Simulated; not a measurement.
# TiAs: relaxation

The command:

```bash
dft run input.yaml --threads 2 --pin off --max-ram 3584MiB --backend cpu --events-out ev --progress --plain --runs-dir out
```

Input:

```yaml
crystal:
  lattice:
    - [3.343683, 0.0, 0.0]
    - [0.0, 3.343683, 0.0]
    - [0.0, 0.0, 3.343683]
  atoms:
    - { symbol: As, position: [0.0, 0.0, 0.0] }
    - { symbol: Ti, position: [0.5, 0.5, 0.5] }
  symmetry: { tolerance: 0.0003 }
kpoints:
  mp_grid: { grid: [10, 10, 10], shift: [0, 0, 0] }
magnetization:
  spin_polarized: false
scf:
  occupations: { method: fermi_dirac }
  lower_state_search: "off"
hamiltonian:
  pseudopotentials: { kind: paw }
  xc: r2scan
basis:
  ecutwfc: 500
  fft_grid_basis: typed
relax:
  max_steps: 80
  cell: { p_target: 0.0 }
output:
  forces: true
  stress: true
  eigenvalues: true
  bader: true
  populations: true
  elf: true
  write_potential: true
  volumetric_format: npy
  dos:
    e_range: [-12, 8]
    de: 0.05
    projected: { site_lists: { As: [As], Ti: [Ti] } }
  write_density: true
checkpoint:
  read: saved_state
```

Origin of the cell: a known structure type with other elements, at an estimated volume, so it need not be a known compound.

The smearing width isn't typed, so it takes its default of 0.1 eV.

The saved state is a converged single point of the same cell.

Steps («new basis» is an SCF on plane waves selected anew at the same cell):

```
step  ΔF (meV/atom)  max force component (eV/Å)  P (GPa)  volume (Å³)  SCF iterations   step was
   1            0.0                       0.000   -13.90        37.38               7   accepted
   2         -127.5                       0.000     0.36        32.18               8   accepted
   3         -127.5                       0.000    -0.10        32.29               4   accepted
   4         -127.5                       0.000     0.00        32.27               3   accepted
   5         -126.7                       0.000    -0.06        32.27               7  new basis
   6         -126.7                       0.000     0.00        32.25               3   accepted
   7         -126.7                       0.000     0.00        32.25               6  new basis
```

Step 1, with forces in eV/Å:

```xyz
2
Lattice="3.344 0.000 0.000 0.000 3.344 0.000 0.000 0.000 3.344" Properties=species:S:1:pos:R:3:forces:R:3 pbc="T T T" step=1
As    0.000    0.000    0.000    0.000    0.000    0.000
Ti    1.672    1.672    1.672    0.000    0.000    0.000
```

Step 2, with forces in eV/Å:

```xyz
2
Lattice="3.181 0.000 0.000 0.000 3.181 0.000 0.000 0.000 3.181" Properties=species:S:1:pos:R:3:forces:R:3 pbc="T T T" step=2
As    0.000    0.000    0.000    0.000    0.000    0.000
Ti    1.590    1.590    1.590    0.000    0.000    0.000
```

Step 7, with forces in eV/Å:

```xyz
2
Lattice="3.183 0.000 0.000 0.000 3.183 0.000 0.000 0.000 3.183" Properties=species:S:1:pos:R:3:forces:R:3 pbc="T T T" step=7
As    0.000    0.000    0.000    0.000    0.000    0.000
Ti    1.592    1.592    1.592    0.000    0.000    0.000
```

```yaml
Free_energy_lowered_by: 126.7 meV/atom
Volume_change: -13.72 %
Final_pressure: 0.00 GPa
Relaxation_steps_listed: 7
```

Caveats: no moments, though an odd count or open d shells may carry them; the relaxation held the start's symmetry, so the end may be a saddle point.

It ran for 26 s on 2 threads of Arm Neoverse V1, with other jobs on the host, peak memory 0.45 GiB, from a saved density.
